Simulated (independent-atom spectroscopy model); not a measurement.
**X-ray reflectivity of Nb / Si**

Simulated: specular X-ray reflectivity by Parratt recursion with Névot-Croce roughness and Henke factors; no beam divergence or background; θ is the grazing angle of incidence, not 2θ. Photon energy 17479.3 eV; layers from the top.

| layer | density (g/cm³) | thickness (nm) | roughness of its top (nm) |
| --- | --- | --- | --- |
| Nb | 7.45 | 28 | 0.25 |
| Si | 2.33 | substrate | 0.82 |

```csv
θ (°),log₁₀ R
0.07,-0.01
0.09,-0.01
0.11,-0.01
0.13,-0.02
0.15,-0.03
0.17,-0.17
0.19,-0.77
0.21,-1.12
0.23,-1.54
0.25,-1.33
0.27,-2.33
0.29,-1.88
0.31,-1.85
0.33,-2.70
0.35,-2.35
0.37,-2.22
0.39,-2.81
0.41,-2.87
0.43,-2.55
0.45,-2.87
0.47,-3.33
0.49,-2.91
0.51,-2.99
0.53,-3.49
0.55,-3.32
0.57,-3.19
0.59,-3.49
0.61,-3.69
0.63,-3.46
0.65,-3.55
0.67,-3.86
0.69,-3.78
0.71,-3.70
0.73,-3.90
0.75,-4.04
0.77,-3.93
0.79,-3.98
0.81,-4.17
0.83,-4.17
0.85,-4.13
```

The reflectivity stays below one half from 0.19° on. Away from its ends the grid shows 10 minima deeper than 0.02 in log₁₀ R, and log₁₀ R is -4.1 at 0.85°. Above the critical angle this step would barely resolve the fastest fringes.
